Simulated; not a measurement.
## RaCu (CsCl-type structure)

Method: PBEsol, scalar-relativistic; no spin polarisation; PAW, 600 eV, 8×8×8 k-mesh, Gaussian smearing of 0.05 eV; PAW files: the program's generated set soft_2.

```
Ra Cu
1.0
     3.96405    0.00000    0.00000
     0.00000    3.96405    0.00000
     0.00000    0.00000    3.96405
Ra Cu
1 1
Direct
  0.00000 0.00000 0.00000
  0.50000 0.50000 0.50000
```

The cell came from substitution into a structure type; no database entry of this phase was matched, which doesn't show that none exists.

Cell and atoms are those of this level's equilibrium.

The cell has space group Pm-3m (read at 0.01 Å). In it the stress is -0.03, -0.03, -0.03, 0.00, 0.00, 0.00 GPa and the largest force component 0.000 eV/Å. Each change below starts from this cell, without further relaxation. Stress is in GPa, positive in compression, in the order xx, yy, zz, yz, xz, xy; energies are counted from the cell above and are free energies with the smearing's entropy, which match forces and stress in a metal.

Question: What happens when atom 2 (Cu) is moved by 0.08 Å along z?

Answer: The energy changes by 4.7 meV per cell, and the force on it along the shift is -0.118 eV/Å (−F/u = 1.47 eV/Å²). Stress: 0.02, 0.02, -0.01, 0.00, 0.00, 0.00.
| atom | Fx (eV/Å) | Fy | Fz |
| --- | --- | --- | --- |
| Ra1 | 0.000 | 0.000 | 0.118 |
| Cu2 | 0.000 | 0.000 | -0.118 |
In a harmonic crystal the energy would rise by −½F·u = ½ × 1.47 × 0.08² eV = 4.7 meV, which matches.

Question: What stress follows from an engineering strain of -2 % in xy, atoms carried along?

Answer: -0.02, -0.02, -0.02, 0.00, 0.00, 0.10 GPa; the energy changes by 0.4 meV per cell. So small a shear stiffness is near an instability, and in a metal within what the mesh can shift.
The change of the stress over the strain gives a clamped-atom stiffness of about 5.0 GPa for this component.

No spin–orbit coupling, a notable omission for heavy elements.

Cost: 3 timed runs behind this (PBEsol single point; inputs of 2 atoms) took 12 to 16 s of wall time each, on 4 threads (processor not recorded). Launch command: `dft run input.yaml --threads 4 --pin off --max-ram 4096MiB --backend cpu --events-out ev --progress --plain --runs-dir out`. The program was a development build.
